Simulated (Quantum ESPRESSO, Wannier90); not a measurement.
# SiO$_{2}$ (C222₁): Wannier90 run

Structure: Materials Project mp-7648, symmetrised, not relaxed again. COD (Crystallography Open Database) has the formula in 34 space groups, this one among them (matched by group alone). Computed values, not measurements, from PBEsol: Quantum ESPRESSO (norm-conserving PseudoDojo potentials, cutoff 68 Ry, no spin polarisation, no spin-orbit coupling) on a Γ-centred 4×4×4 mesh, then Wannier90. Density: 8×8×4 mesh, cold smearing 0.01 Ry.

On the energy scale of pw.x, whose zero is arbitrary, the valence-band maximum lies at 0.77 eV.

Input w.win:

```
num_bands = 16
num_wann = 16
exclude_bands = 1-16,33-69
num_iter = 1000
conv_tol = 1.0e-6
conv_window = 4
write_hr = true
write_u_matrices = true
auto_projections = true
begin unit_cell_cart
ang
    2.5026950000   -4.5317000000    0.0000000000
    2.5026950000    4.5317000000    0.0000000000
    0.0000000000    0.0000000000    8.1872700000
end unit_cell_cart
begin atoms_frac
Si   0.4252400000 -0.2405000000  0.0626400000
Si  -0.4252400000  0.2405000000 -0.4373600000
Si  -0.2405000000  0.4252400000 -0.0626400000
Si   0.2405000000 -0.4252400000  0.4373600000
O    0.1252500000 -0.3596700000 -0.0484300000
O   -0.1252500000  0.3596700000  0.4515700000
O   -0.3596700000  0.1252500000  0.0484300000
O    0.3596700000 -0.1252500000 -0.4515700000
O   -0.3297300000  0.3297300000 -0.2500000000
O    0.3297300000 -0.3297300000  0.2500000000
O    0.3892000000  0.3892000000  0.5000000000
O   -0.3892000000 -0.3892000000  0.0000000000
end atoms_frac
mp_grid = 4 4 4
begin kpoints
0.0000000000 0.0000000000 0.0000000000
0.0000000000 0.0000000000 0.2500000000
0.0000000000 0.0000000000 0.5000000000
... (61 more lines: the 4x4x4 mesh through Gamma)
end kpoints
```

Input of pw2wannier90.x that gives the overlap and projection files (equivalent; here they were cut from one run over all bands):

```
&inputpp
  outdir = './out'
  prefix = 'pwscf'
  seedname = 'w'
  write_amn = .true.
  write_mmn = .true.
  scdm_proj = .true.
  scdm_entanglement = 'isolated'
/
```

Output w.wout (banner and timings cut):

```
                                    ------
                                    SYSTEM
                                    ------

                              Lattice Vectors (Ang)
                    a_1     2.502695  -4.531700   0.000000
                    a_2     2.502695   4.531700   0.000000
                    a_3     0.000000   0.000000   8.187270

                   Unit Cell Volume:     185.71124  (Ang^3)

                        Reciprocal-Space Vectors (Ang^-1)
                    b_1     1.255284  -0.693248   0.000000
                    b_2     1.255284   0.693248  -0.000000
                    b_3    -0.000000   0.000000   0.767434

 *----------------------------------------------------------------------------*
 |   Site       Fractional Coordinate          Cartesian Coordinate (Ang)     |
 +----------------------------------------------------------------------------+
 | si   1   0.42524  -0.24050   0.06264   |    0.46235  -3.01693   0.51285    |
 | si   2  -0.42524   0.24050  -0.43736   |   -0.46235   3.01693  -3.58078    |
 | si   3  -0.24050   0.42524  -0.06264   |    0.46235   3.01693  -0.51285    |
 | si   4   0.24050  -0.42524   0.43736   |   -0.46235  -3.01693   3.58078    |
 | o    1   0.12525  -0.35967  -0.04843   |   -0.58668  -2.19751  -0.39651    |
 | o    2  -0.12525   0.35967   0.45157   |    0.58668   2.19751   3.69713    |
 | o    3  -0.35967   0.12525   0.04843   |   -0.58668   2.19751   0.39651    |
 | o    4   0.35967  -0.12525  -0.45157   |    0.58668  -2.19751  -3.69713    |
 | o    5  -0.32973   0.32973  -0.25000   |    0.00000   2.98847  -2.04682    |
 | o    6   0.32973  -0.32973   0.25000   |    0.00000  -2.98847   2.04682    |
 | o    7   0.38920   0.38920   0.50000   |    1.94810   0.00000   4.09363    |
 | o    8  -0.38920  -0.38920   0.00000   |   -1.94810   0.00000   0.00000    |
 *----------------------------------------------------------------------------*
                                ------------
                                K-POINT GRID
                                ------------

             Grid size =  4 x  4 x  4      Total points =   64

 *---------------------------------- MAIN ------------------------------------*
 |  Number of Wannier Functions               :                16             |
 |  Number of Objective Wannier Functions     :                16             |
 |  Number of input Bloch states              :                16             |
 |  Output verbosity (1=low, 5=high)          :                 1             |
 |  Timing Level (1=low, 5=high)              :                 1             |
 |  Optimisation (0=memory, 3=speed)          :                 3             |
 |  Length Unit                               :               Ang             |
 |  Post-processing setup (write *.nnkp)      :                 F             |
 |  Using Gamma-only branch of algorithms     :                 F             |
 *----------------------------------------------------------------------------*
 *------------------------------- WANNIERISE ---------------------------------*
 |  Total number of iterations                :              1000             |
 |  Number of CG steps before reset           :                 5             |
 |  Trial step length for line search         :             2.000             |
 |  Convergence tolerence                     :         0.100E-05             |
 |  Convergence window                        :                 4             |
 |  Iterations between writing output         :                 1             |
 |  Iterations between backing up to disk     :               100             |
 |  Write r^2_nm to file                      :                 F             |
 |  Write xyz WF centres to file              :                 F             |
 |  Write on-site energies <0n|H|0n> to file  :                 F             |
 |  Use guiding centre to control phases      :                 F             |
 |  Use phases for initial projections        :                 F             |
 *----------------------------------------------------------------------------*
 *-------------------------------- PLOTTING ----------------------------------*
 |  Plotting Hamiltonian in WF basis          :                 T             |
 *----------------------------------------------------------------------------*

 *---------------------------------- K-MESH ----------------------------------*
 +----------------------------------------------------------------------------+
 |                    Distance to Nearest-Neighbour Shells                    |
 |                    ------------------------------------                    |
 |          Shell             Distance (Ang^-1)          Multiplicity         |
 |          -----             -----------------          ------------         |
 |             1                   0.191858                      2            |
 |             2                   0.346624                      2            |
 |             3                   0.358498                      4            |
 |             4                   0.383717                      2            |
 |             5                   0.396179                      4            |
 |             6                   0.406608                      8            |
 |             7                   0.517095                      4            |
 |             8                   0.525128                      8            |
       ... (lines left out)
 +----------------------------------------------------------------------------+
 | The b-vectors are chosen automatically                                     |
 | The following shells are used:                       1,  2,  3             |
 +----------------------------------------------------------------------------+
 |                        Shell   # Nearest-Neighbours                        |
 |                        -----   --------------------                        |
 |                          1               2                                 |
 |                          2               2                                 |
 |                          3               4                                 |
 +----------------------------------------------------------------------------+
 | Completeness relation is fully satisfied [Eq. (B1), PRB 56, 12847 (1997)]  |
 +----------------------------------------------------------------------------+
 |                  b_k Vectors (Ang^-1) and Weights (Ang^2)                  |
 |                  ----------------------------------------                  |
 |            No.         b_k(x)      b_k(y)      b_k(z)        w_b           |
 |            ---        --------------------------------     --------        |
 |             1         0.000000    0.000000    0.191858    13.583400        |
 |             2         0.000000    0.000000   -0.191858    13.583400        |
 |             3         0.000000   -0.346624    0.000000     2.892279        |
 |             4         0.000000    0.346624    0.000000     2.892279        |
 |             5         0.313821    0.173312    0.000000     2.538494        |
 |             6         0.313821   -0.173312    0.000000     2.538494        |
 |             7        -0.313821   -0.173312    0.000000     2.538494        |
 |             8        -0.313821    0.173312    0.000000     2.538494        |
 +----------------------------------------------------------------------------+
 |                           b_k Directions (Ang^-1)                          |
 |                           -----------------------                          |
 |            No.           x           y           z                         |
 |            ---        --------------------------------                     |
 |             1         0.000000    0.000000    0.191858                     |
 |             2         0.000000   -0.346624    0.000000                     |
 |             3         0.313821    0.173312    0.000000                     |
 |             4         0.313821   -0.173312    0.000000                     |
 +----------------------------------------------------------------------------+

 Starting a new Wannier90 calculation ...

 Reading overlaps from w.mmn

 Reading projections from w.amn

 *------------------------------- WANNIERISE ---------------------------------*
 +--------------------------------------------------------------------+<-- CONV
 | Iter  Delta Spread     RMS Gradient      Spread (Ang^2)            |<-- CONV
 +--------------------------------------------------------------------+<-- CONV

 ------------------------------------------------------------------------------
 Initial State
  WF centre and spread    1  (  0.631448, -2.220217, -3.745067 )     1.22621672
  WF centre and spread    2  ( -0.628223,  2.203956,  0.333258 )     1.23504750
  WF centre and spread    3  (  0.629877,  2.219823,  3.745923 )     1.22338429
  WF centre and spread    4  ( -0.622483, -2.219756, -0.355300 )     1.17952330
  WF centre and spread    5  ( -0.627405, -2.191444, -0.329773 )     1.20787590
  WF centre and spread    6  (  1.938554, -0.005453, -4.101109 )     1.18345520
  WF centre and spread    7  ( -0.615534,  2.207313,  0.349799 )     1.15010791
  WF centre and spread    8  (  0.009337,  3.020101, -2.044452 )     1.19180847
  WF centre and spread    9  (  0.009476, -3.019608,  2.041708 )     1.18619545
  WF centre and spread   10  ( -0.008988, -2.960659,  2.052167 )     1.22719783
  WF centre and spread   11  ( -0.008936,  2.961266, -2.051144 )     1.23221685
  WF centre and spread   12  (  1.987663,  0.002496,  4.103028 )     1.19154532
  WF centre and spread   13  (  0.617842,  2.192504,  3.760104 )     1.17338800
  WF centre and spread   14  ( -1.976222,  0.010556, -0.023825 )     1.19099222
  WF centre and spread   15  (  0.617033, -2.190218, -3.760667 )     1.16709907
  WF centre and spread   16  ( -1.953441, -0.010294,  0.025254 )     1.20609550
  Sum of centres and spreads ( -0.000002,  0.000366, -0.000096 )    19.17214954

      0     0.192E+02     0.0000000000       19.1721495370  <-- CONV
        O_D=      0.0097674 O_OD=      0.6874023 O_TOT=     19.1721495 <-- SPRD
 ------------------------------------------------------------------------------
      1    -0.314E+00     0.4837074913       18.8578630952  <-- CONV
        O_D=      0.0075794 O_OD=      0.3753038 O_TOT=     18.8578631 <-- SPRD
      2    -0.896E-01     0.3793346341       18.7682305283  <-- CONV
        O_D=      0.0071945 O_OD=      0.2860561 O_TOT=     18.7682305 <-- SPRD
      3    -0.328E-01     0.3529010767       18.7354639787  <-- CONV
        O_D=      0.0035266 O_OD=      0.2569575 O_TOT=     18.7354640 <-- SPRD
      4    -0.159E-01     0.2455525908       18.7196125959  <-- CONV
        O_D=      0.0025187 O_OD=      0.2421140 O_TOT=     18.7196126 <-- SPRD
      5    -0.414E-02     0.1278902981       18.7154729783  <-- CONV
        O_D=      0.0021750 O_OD=      0.2383181 O_TOT=     18.7154730 <-- SPRD
       ... (lines left out)
     18    -0.272E-06     0.0009482581       18.7137520661  <-- CONV
        O_D=      0.0021232 O_OD=      0.2366489 O_TOT=     18.7137521 <-- SPRD
     19    -0.136E-06     0.0007941074       18.7137519302  <-- CONV
        O_D=      0.0021232 O_OD=      0.2366488 O_TOT=     18.7137519 <-- SPRD
     20    -0.139E-06     0.0005807570       18.7137517913  <-- CONV
        O_D=      0.0021232 O_OD=      0.2366487 O_TOT=     18.7137518 <-- SPRD
             <<<     Delta < 1.000E-06  over  4 iterations     >>>
             <<< Wannierisation convergence criteria satisfied >>>
 Final State
  WF centre and spread    1  (  0.627642, -2.219602, -3.743205 )     1.19022515
  WF centre and spread    2  ( -0.628645,  2.203293,  0.335026 )     1.21034510
  WF centre and spread    3  (  0.627640,  2.219593,  3.743217 )     1.19025627
  WF centre and spread    4  ( -0.622123, -2.218521, -0.356060 )     1.15165789
  WF centre and spread    5  ( -0.623406, -2.190679, -0.330400 )     1.18255275
  WF centre and spread    6  (  1.937241, -0.004108, -4.101378 )     1.16194102
  WF centre and spread    7  ( -0.616959,  2.205975,  0.351361 )     1.12440296
  WF centre and spread    8  (  0.009654,  3.016143, -2.044511 )     1.15868807
  WF centre and spread    9  (  0.009591, -3.016163,  2.044524 )     1.15869094
  WF centre and spread   10  ( -0.009773, -2.962197,  2.049107 )     1.20357598
  WF centre and spread   11  ( -0.009839,  2.962230, -2.049128 )     1.20352953
  WF centre and spread   12  (  1.987331,  0.004135,  4.101415 )     1.16406894
  WF centre and spread   13  (  0.617851,  2.189442,  3.757586 )     1.14355471
  WF centre and spread   14  ( -1.975389,  0.010239, -0.019273 )     1.16388255
  WF centre and spread   15  (  0.617860, -2.189437, -3.757596 )     1.14359717
  WF centre and spread   16  ( -1.949471, -0.010208,  0.019229 )     1.16278276
  Sum of centres and spreads ( -0.000795,  0.000134, -0.000088 )    18.71375179

         Spreads (Ang^2)       Omega I      =    18.474979893
        ================       Omega D      =     0.002123222
                               Omega OD     =     0.236648676
    Final Spread (Ang^2)       Omega Total  =    18.713751791
```
